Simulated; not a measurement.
Sn (diamond), relaxed with r²SCAN (plane waves, PAW): a = b = c = 6.5664 Å, α = β = γ = 90.00°.

Problem. The same phase is relaxed and computed with PBEsol in the same code. What is the cell now?

Solution. a = b = c = 6.541 Å, α = β = γ = 90.00°.

Not the usual ambient phase: Sn, diamond. All cells were relaxed under the symmetry of their starts (and spin orders); stability against distortions was not tested throughout. Scalar-relativistic: spin–orbit coupling is off unless named, which matters more the heavier the elements.

Potentials: the later of the program's two PAW sets.

The program is a plane-wave DFT code.
